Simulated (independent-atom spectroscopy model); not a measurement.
**CeMg₂Si₂: photoelectron survey**

Material: CeMg₂Si₂, density 3.906 g/cm³ (from a cell in the Crystallography Open Database). Simulated survey. Each area is atoms × Dirac-Hartree-Slater cross section × dipole angular factor (unpolarised light) × TPP-2M mean free path, with flat transmission and tabulated elemental binding energies, so there are no chemical shifts. The TPP-2M gap parameter is set to 0, which shortens the paths if the solid is an insulator. Listed are full shells bound by more than 14 eV, with kinetic energy above 150 eV and area above 1 % of the strongest (a doublet is listed only if both partners pass the cuts on binding and kinetic energy, and then whole if its stronger partner passes 1 %); Auger lines and the 2s levels of N, O and F are left out, and shallow levels are bands in real solids.

Conditions: photon energy 1486.7 eV, 45° between source and analyser.

```tsv
binding energy (eV)	assignment	relative intensity
17.0	Ce 5p3/2	2.9
19.8	Ce 5p1/2	1.4
37.8	Ce 5s	1.4
49.3	Mg 2p	4.4
88.6	Mg 2s	6.4
99.2	Si 2p3/2	6.8
99.8	Si 2p1/2	3.5
109.0	Ce 4d	42.3
149.7	Si 2s	10.2
206.5	Ce 4p3/2	16.4
223.2	Ce 4p1/2	7.9
291.0	Ce 4s	6.1
883.8	Ce 3d5/2	100.0
902.4	Ce 3d3/2	68.0
1187.0	Ce 3p3/2	25.9
1274.0	Ce 3p1/2	9.5
1303.0	Mg 1s	30.4
```

Question: How do the shares of the listed intensity compare with the atomic fractions?

Answer: Ce: 82.0 % of the intensity, 20.0 % of the atoms; Mg: 12.0 % of the intensity, 40.0 % of the atoms; Si: 6.0 % of the intensity, 40.0 % of the atoms. Subshell cross sections and mean free paths differ from peak to peak.
